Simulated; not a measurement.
Input:

Input:
```yaml
crystal:
  lattice:
    - [3.3699544171, 0.0, 0.0]
    - [-1.6849772086, 2.9184661348, 0.0]
    - [0.0, 0.0, 37.0]
  periodic: [true, true, false]
  atoms:
    - { symbol: S, position: [0.3333333333, 0.6666666667, 0.4244760876] }
    - { symbol: Sc, position: [0.6666666667, 0.3333333333, 0.4635602361] }
    - { symbol: C, position: [0.0, 0.0, 0.5] }
    - { symbol: Sc, position: [0.3333333333, 0.6666666667, 0.5364397639] }
    - { symbol: S, position: [0.6666666667, 0.3333333333, 0.5755239124] }
kpoints:
  mp_grid: { grid: [24, 24, 1] }
basis: { xc_grid: 2 }
hamiltonian:
  xc: pbe
  pseudopotentials: { kind: paw }
scf:
  occupations: { method: gaussian, width: 0.05 }
relax:
  f_tol: 0.005
  max_steps: 150
output:
  eigenvalues: true
  stress: true
  write_potential: true
  volumetric_format: []
```

Output (shortened):

```
WARN output.stress: scf.convergence.dr2_threshold = 2.5e-8 eV (the default of a walk held to its f_tol) is looser than the 5e-10 eV advised for a printed …
Pseudopotential: S, paw, valence charge 6
Pseudopotential: Sc, paw, valence charge 11
Pseudopotential: C, paw, valence charge 4
Functional definition: PBE
Crystal: 5 atoms, lattice volume = 363.899 Å³
Basis set: ecut = 420 eV, 7155 PW (Γ), exchange–correlation on 48×48×500 points (8 copies of the dense FFT grid, shifted against one another)
Bands: 24, of which v1, the nominal top of the filled ones, is band 19 counted from 1 (18 counted from 0)
Symmetry: 12 space group operations
Space group: P-3m1 (ITA 164), of the structure as read, at distance tolerance 7.1e-5 Å
k-points: 61 of 576
SCF 1 converged in 8 iterations: F = -6330.232599 eV  dr2 = 8.51e-10
relax step   1: F+E_penalty+E_count = -6330.23259935 eV  Δ(F+E_penalty+E_count) = +0.000e0 eV  max|allowed force component| = 8.632e-1 eV/Å  Δτ_max = 0.0000 Å  (8 SCF iters, dr2 threshold 6.25e-7 eV, accepted)
Crystal: 5 atoms, lattice volume = 363.899 Å³
SCF 2 converged in 6 iterations: F = -6330.315002 eV  dr2 = 5.32e-6
relax step   2: F+E_penalty+E_count = -6330.31500220 eV  Δ(F+E_penalty+E_count) = -8.240e-2 eV  max|allowed force component| = 5.524e-1 eV/Å  Δτ_max = 0.1535 Å  (6 SCF iters, dr2 threshold 4.66e-5 eV, accepted)
Crystal: 5 atoms, lattice volume = 363.899 Å³
SCF 3 converged in 5 iterations: F = -6330.342863 eV  dr2 = 1.07e-5
  Residual-converged pass: ⟨swp⟩=1.0  Hψ=1710  notcnv=0  max |occ|·‖R‖ = 7.1e-9 eV (tolerance 1.0e-8 eV)  dr2=1.07e-5  dr2_onsite=8.43e-7  max |Δocc| = 6.2e-10
relax step   3: F+E_penalty+E_count = -6330.34286323 eV  Δ(F+E_penalty+E_count) = -2.786e-2 eV  max|allowed force component| = 2.677e-1 eV/Å  Δτ_max = 0.0382 Å  (5 SCF iters, dr2 threshold 1.91e-5 eV, accepted)
Crystal: 5 atoms, lattice volume = 363.899 Å³
SCF 4 converged in 6 iterations: F = -6330.350362 eV  dr2 = 6.75e-7
  Residual-converged pass: ⟨swp⟩=1.1  Hψ=1724  notcnv=0  max |occ|·‖R‖ = 7.1e-9 eV (tolerance 1.0e-8 eV)  dr2=6.75e-7  dr2_onsite=3.50e-8  max |Δocc| = 3.8e-11
relax step   4: F+E_penalty+E_count = -6330.35036236 eV  Δ(F+E_penalty+E_count) = -7.499e-3 eV  max|allowed force component| = 1.085e-1 eV/Å  Δτ_max = 0.0330 Å  (6 SCF iters, dr2 threshold 1.68e-5 eV, accepted)
Crystal: 5 atoms, lattice volume = 363.899 Å³
SCF 5 converged in 6 iterations: F = -6330.351605 eV  dr2 = 6.37e-8
relax step   5: F+E_penalty+E_count = -6330.35160502 eV  Δ(F+E_penalty+E_count) = -1.243e-3 eV  max|allowed force component| = 1.049e-3 eV/Å  Δτ_max = 0.0103 Å  (6 SCF iters, dr2 threshold 1.94e-6 eV, accepted)
Crystal: 5 atoms, lattice volume = 363.899 Å³
SCF 6 converged in 2 iterations: F = -6330.351605 eV  dr2 = 1.29e-8
relax step   6: F+E_penalty+E_count = -6330.35160506 eV  Δ(F+E_penalty+E_count) = -3.412e-8 eV  max|allowed force component| = 1.285e-3 eV/Å  Δτ_max = 0.0000 Å  (2 SCF iters, accepted)
SCF converged after 2 iterations
Stability not checked: this state was not tested for a lower state beside it, because too few of the mixer's solves of this state at the end of the SCF gave a …
Free energy (F): -6330.351605 eV
Harris-Foulkes:  -6330.351605 eV  (|F-HF|=5.33e-9)
Internal energy: -6330.347674 eV  (E = F + TS)
E sigma→0 (E₀):  -6330.349640 eV
Entropy (-TS):   -0.003931 eV (-0.786 meV/atom)
Fermi energy:    -6.835028 eV
--- Per-component energies (eV) ---
  E_band       = -851.691764
  E_kinetic    = 824.200579
  E_local      = -93893.683704  (includes V_loc(G=0)·N_el)
  E_nonlocal   = 245.975398
  E_hartree    = 46356.081895
  E_xc         = -452.330398
  E_vxc        = -494.540406  (∫ρ·V_xc dr)
  E_paw        = -3208.806646  (= ΣΔE_a)
  E_vpaw       = -245.790054  (= ΣTr[D̂ρ^β])
  E_aug_tail   = 0.000028  (compensation charges beyond the density's cutoff)
  E_ewald      = 43798.215175
  E_smearing   = -0.003931  (= −TS)
  E_closure    = 0.000000  (closes the sum)
  Σ components = -6330.351605   (vs F -6330.351605, Δ=0.00e0)
--- Forces (eV/Å), atoms counted from 1 ---
  atom   1  S      0.00000000     0.00000000    -0.00100681
  atom   2  Sc     0.00000000     0.00000000     0.00128477
  atom   3  C      0.00000000     0.00000000     0.00000000
  atom   4  Sc     0.00000000     0.00000000    -0.00128477
  atom   5  S      0.00000000     0.00000000     0.00100681
  max |Σ_I F_I| component: 1.62e-17 eV/Å
--- 2D stress c σ (N/m, compression-positive) ---
        2.746659       0.000000       0.000000
        0.000000       2.746659       0.000000
        0.000000       0.000000       0.000000
  P = ½ c Tr σ = 2.7467 N/m
--- Band table (eV; the first three rows and the last of 61) ---
  k-point 0: bands = ["-54.5780", "-54.5531", "-33.3647", "-33.1716", "-33.1163", "-33.1163", "-33.0970", "-33.0970", "-18.7506", "-18.6278", "-15.7271", "-10.1698", "-8.7136", "-7.5331", "-7.5331", "-6.6350", "-6.6350", "-6.5602", "-5.3314", "-5.3314", …
  k-point 1: bands = ["-54.5774", "-54.5527", "-33.3630", "-33.1727", "-33.1198", "-33.1177", "-33.1017", "-33.0977", "-18.7327", "-18.6129", "-15.7172", "-10.1419", "-8.7317", "-7.5301", "-7.5270", "-6.8714", "-6.6453", "-6.4078", "-5.4879", "-5.3938", …
  k-point 2: bands = ["-54.5756", "-54.5514", "-33.3581", "-33.1772", "-33.1293", "-33.1219", "-33.1151", "-33.0997", "-18.6802", "-18.5687", "-15.6880", "-10.0592", "-8.7817", "-7.5267", "-7.5102", "-7.2018", "-6.6764", "-6.3195", "-5.8813", "-5.5520", …
  k-point 60: bands = ["-54.5311", "-54.5311", "-33.3326", "-33.3252", "-33.3252", "-33.2613", "-33.1744", "-33.1744", "-17.4505", "-17.4505", "-14.8012", "-9.4890", "-9.4666", "-9.2524", "-9.2524", "-8.3070", "-8.3070", "-7.8408", "-7.8408", "-7.5063", …
--- Relaxed structure (6 steps of the walk, 6 accepted, 0 SCFs on fresh bases) ---
  F+E_penalty+E_count = -6330.35160506 eV   max|allowed force component| = 1.285e-3 eV/Å
  cell:  # Å, volume = 363.8986 Å³
    - [3.3699544170975866, 2.886742699706469e-11, 0.0]
    - [-1.6849772085737933, 2.9184661347876566, 0.0]
    - [0.0, 0.0, 37.0]
  atoms:
    - { symbol: S, position: [0.33333333333333337, 0.6666666666666667, 0.42017056439535644] }
    - { symbol: Sc, position: [0.6666666666666667, 0.33333333333333337, 0.46327839835407814] }
    - { symbol: C, position: [0.0, 0.0, 0.49999999999999994] }
    - { symbol: Sc, position: [0.33333333333333337, 0.6666666666666667, 0.5367216016459219] }
    - { symbol: S, position: [0.6666666666666667, 0.33333333333333337, 0.5798294356046434] }
```

Cost: about 3 core-minutes (a rough figure) on shared cores.

This run is a variant of the relaxed cell: strain -4 % along x, -4 % along y, atoms relaxed.

The layer was typed in or built on a layer type; whether it exists free-standing was not checked. The strained cell keeps its size and symmetry.

Potentials: the later of the program's two PAW sets.

The program is a plane-wave DFT code.
